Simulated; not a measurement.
BaClF (space group P4/nmm)

```xyz
6
Lattice="4.2836 0.0000 0.0000 0.0000 4.2836 0.0000 0.0000 0.0000 7.0381" Properties=species:S:1:pos:R:3 pbc="T T T"
Ba     0.0000     2.1418     5.5898
Ba     2.1418     0.0000     1.4483
Cl     2.1418     0.0000     4.5680
Cl     0.0000     2.1418     2.4701
F      0.0000     0.0000     0.0000
F      2.1418     2.1418     0.0000
```

The atoms are displaced by Q × the pattern below (from a DFPT mode at Γ, largest move 1; Q in Å), at fixed cell. It is one choice among 2 degenerate patterns.

| atom | x | y | z |
|---|---|---|---|
| Ba1 | 0.000 | -0.240 | 0.000 |
| Ba2 | 0.000 | -0.240 | 0.000 |
| Cl3 | 0.000 | 1.000 | 0.000 |
| Cl4 | 0.000 | 1.000 | 0.000 |
| F5 | 0.000 | -0.134 | 0.000 |
| F6 | 0.000 | -0.134 | 0.000 |

Computed with LDA (plane waves to 420 eV, PAW, scalar-relativistic). k mesh 8×8×5 (Γ-centred), Fermi-Dirac smearing 0.05 eV. BaClF was relaxed with its symmetry unable to fall.

```csv
Q (Å),−dE/dQ from forces (eV/Å)
-0.180,1.072
-0.150,0.886
-0.120,0.704
-0.090,0.525
-0.060,0.349
-0.030,0.174
0.000,0.000
0.030,-0.174
0.060,-0.349
0.090,-0.525
0.120,-0.704
0.150,-0.886
0.180,-1.072
```

### Question
What harmonic wavenumber does the curvature at Q = 0 give?

### Answer
134 cm⁻¹. E″ = 5.80 eV/Å², M = Σ mᵢ|uᵢ|² = 87.4 u, ν̃ = 521.5·√(|E″|/M).

(A displaced cell: forces are minus the slopes of the energy, force constants its curvatures, and phonons follow from these.)
